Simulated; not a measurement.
Input:

Input:
```yaml
crystal:
  lattice:
    - [0.0, 3.2828647752, 3.2828647752]
    - [3.2828647752, 0.0, 3.2828647752]
    - [3.2828647752, 3.2828647752, 0.0]
  atoms:
    - { symbol: In, position: [0.0, 0.0, 0.0] }
    - { symbol: In, position: [0.25, 0.25, 0.25] }
kpoints:
  mp_grid: { grid: [11, 11, 11] }
  band_path:
    path:
      - [[0.0, 0.0, 0.0], [0.5, 0.0, 0.5], [0.625, 0.25, 0.625]]  # Γ-X-U
      - [[0.375, 0.375, 0.75], [0.0, 0.0, 0.0], [0.5, 0.5, 0.5], [0.5, 0.25, 0.75], [0.5, 0.0, 0.5]]  # K-Γ-L-W-X
    npoints: 18
basis: { xc_grid: 2 }
hamiltonian:
  xc: pbesol
  pseudopotentials: { paw: { folder: ./paw }, kind: paw }
scf:
  n_extra_bands: 8
  convergence: { dr2_threshold: 0.0000000001 }
  occupations: { method: gaussian, width: 0.1 }
checkpoint: { write: metal.run }
output:
  forces: true
  stress: true
  eigenvalues: true
  cutoff_correction: 700 eV
  dos:
    e_range: [-15.0, 12.0]
    de: 0.05
    nscf_kmesh: { grid: [16, 16, 16] }
    projected: { site_lists: { cell: [In] } }
```

Output (shortened):

```
Pseudopotential: In, paw, valence charge 13
Functional definition: PBEsol
Crystal: 2 atoms, lattice volume = 70.760 Å³
Basis set: ecut = 420 eV, 1411 PW (Γ), exchange–correlation on 64×64×64 points (8 copies of the dense FFT grid, shifted against one another)
Bands: 21, of which v1, the nominal top of the filled ones, is band 13 counted from 1 (12 counted from 0)
Symmetry: 48 space group operations
Space group: Fd-3m (ITA 227), of the structure as read, at distance tolerance 4.1e-5 Å
k-points: 56 of 1331
SCF iter   1: F=—  HF=-11050.185713 eV  |F-HF|=—  |Δ(HF+E_count)|=         —  Δρ=1.54e-2  dr2=1.58e-1  ethr=3.10e-3  ⟨swp⟩=5.9  Hψ=6271  notcnv=0  defer=2
preconditioner: auto → Kerker (q_TF=auto, 2.309 Å⁻¹)
SCF iter   2: F=—  HF=-11050.140688 eV  |F-HF|=—  |Δ(HF+E_count)|=   4.50e-2  Δρ=9.12e-3  dr2=4.46e-2  ethr=6.08e-4  ⟨swp⟩=3.0  Hψ=2547  notcnv=0  defer=147
SCF iter   3: F=—  HF=-11050.141912 eV  |F-HF|=—  |Δ(HF+E_count)|=   1.22e-3  Δρ=2.75e-3  dr2=3.98e-3  ethr=1.72e-4  ⟨swp⟩=2.3  Hψ=1758  notcnv=0  defer=147
SCF iter   4: F=—  HF=-11050.142523 eV  |F-HF|=—  |Δ(HF+E_count)|=   6.11e-4  Δρ=4.10e-4  dr2=2.51e-4  ethr=1.53e-5  ⟨swp⟩=1.0  Hψ=1071  notcnv=0  defer=147
SCF iter   5: F=—  HF=-11050.142614 eV  |F-HF|=—  |Δ(HF+E_count)|=   9.11e-5  Δρ=1.51e-4  dr2=3.34e-5  ethr=9.65e-7  ⟨swp⟩=2.0  Hψ=1187  notcnv=0  defer=147
SCF iter   6: F=—  HF=-11050.142621 eV  |F-HF|=—  |Δ(HF+E_count)|=   6.23e-6  Δρ=4.16e-5  dr2=1.56e-6  ethr=1.28e-7  ⟨swp⟩=2.1  Hψ=1744  notcnv=0  defer=147
SCF iter   7: F=—  HF=-11050.142620 eV  |F-HF|=—  |Δ(HF+E_count)|=   1.90e-7  Δρ=7.50e-6  dr2=3.32e-8  ethr=6.01e-9  ⟨swp⟩=2.1  Hψ=1743  notcnv=0  defer=147
SCF iter   8: F=—  HF=-11050.142620 eV  |F-HF|=—  |Δ(HF+E_count)|=   4.43e-8  Δρ=1.09e-6  dr2=5.77e-10  ethr=1.28e-10  ⟨swp⟩=2.0  Hψ=1195  notcnv=0  defer=147
SCF iter   9: F=-11050.142620 eV  HF=-11050.142620 eV  |F-HF|=6.00e-11  |Δ(HF+E_count)|=   1.21e-9  Δρ=1.95e-7  dr2=2.52e-11  ethr=1.00e-12  ⟨swp⟩=9.8  Hψ=6172  notcnv=0
SCF 1 converged in 9 iterations: F = -11050.142620 eV  dr2 = 2.52e-11
NSCF: frozen V_eff on 110 k-points
NSCF: frozen V_eff on 145 k-points
SCF converged after 9 iterations
Free energy (F): -11050.142620 eV
Harris-Foulkes:  -11050.142620 eV  (|F-HF|=6.00e-11)
Internal energy: -11050.135237 eV  (E = F + TS)
E sigma→0 (E₀):  -11050.138929 eV
Entropy (-TS):   -0.007384 eV (-3.692 meV/atom)
Estimated correction to a cutoff of 700 eV: -0.001464 eV
Fermi energy:    6.063427 eV
--- Per-component energies (eV) ---
  E_band       = -148.895847
  E_kinetic    = 434.599478
  E_local      = -2665.928325  (includes V_loc(G=0)·N_el)
  E_nonlocal   = 655.446137
  E_hartree    = 1077.027259
  E_xc         = -284.024592
  E_vxc        = -179.724427  (∫ρ·V_xc dr)
  E_paw        = -8271.149605  (= ΣΔE_a)
  E_vpaw       = -547.343331  (= ΣTr[D̂ρ^β])
  E_aug_tail   = 0.000270  (compensation charges beyond the density's cutoff)
  E_ewald      = -1996.577665
  E_core_change = 0.471807  (= ΣΔE_core)
  E_smearing   = -0.007384  (= −TS)
  E_closure    = 0.000000  (closes the sum)
  Σ components = -11050.142620   (vs F -11050.142620, Δ=0.00e0)
  [band-id]    e_kinetic+e_local+e_nonlocal+2·e_hartree+e_vxc+e_vpaw+e_augmentation_tail = -148.895681   (vs E_band -148.895847, Δ=1.66e-4)
--- Forces (eV/Å), atoms counted from 1 ---
  atom   1  In     0.00000000     0.00000000     0.00000000
  atom   2  In     0.00000000     0.00000000     0.00000000
  max |Σ_I F_I| component: 2.78e-17 eV/Å
--- Stress (GPa, compression-positive) ---
        0.002577       0.000000       0.000000
        0.000000       0.002577       0.000000
        0.000000       0.000000       0.002577
  P = ⅓ Tr σ = 0.0026 GPa (0.026 kbar)
--- Band table (eV; the first three rows and the last of 56) ---
  k-point 0: bands = ["-8.5346", "-8.5346", "-8.5346", "-8.4625", "-8.4625", "-7.9998", "-7.9998", "-7.9998", "-7.9421", "-7.9421", "-2.0974", "8.5252", "8.5252", "8.5252", "8.6086", "10.1851", "10.1851", "10.1851", "12.1458", "15.2787", "15.2787"]
  k-point 1: bands = ["-8.5461", "-8.5461", "-8.5323", "-8.4466", "-8.4466", "-8.0111", "-8.0111", "-8.0042", "-7.9329", "-7.9329", "-2.0128", "7.1318", "8.3154", "8.3154", "9.1937", "10.4365", "10.4365", "10.6697", "12.6929", "14.6456", "14.6456"]
  k-point 2: bands = ["-8.5641", "-8.5641", "-8.5259", "-8.4175", "-8.4175", "-8.0313", "-8.0313", "-8.0161", "-7.9178", "-7.9178", "-1.7618", "5.6137", "7.9227", "7.9227", "8.9881", "10.8836", "10.8836", "11.7768", "13.4404", "14.2332", "14.2332"]
  k-point 55: bands = ["-8.6409", "-8.6288", "-8.3764", "-8.3093", "-8.2432", "-8.1984", "-8.1786", "-8.1204", "-7.8427", "-7.8309", "0.9679", "1.5715", "4.6490", "5.2251", "10.6514", "11.8483", "12.0880", "12.1481", "16.3202", "16.9790", "18.0341"]
```

Cost: around 16 core-seconds (rough) on shared cores.

The start of the workflow was typed in or built on a structure type; neither database checked (COD, Materials Project) lists it. It is not the phase usual at ambient conditions (space group No. 139). Symmetry was held in the PBEsol relaxation. At this level the phase is mechanically unstable. The volume moved by -16 % from the start of the relaxation. Scalar-relativistic: spin–orbit coupling is off unless named, which matters more the heavier the elements.

Potentials: the earlier of the program's two PAW sets. The files were generated under PBE; for other functionals the program regenerates the frozen cores, and for LDA and PBEsol the local potential too.

The program is a plane-wave DFT code.
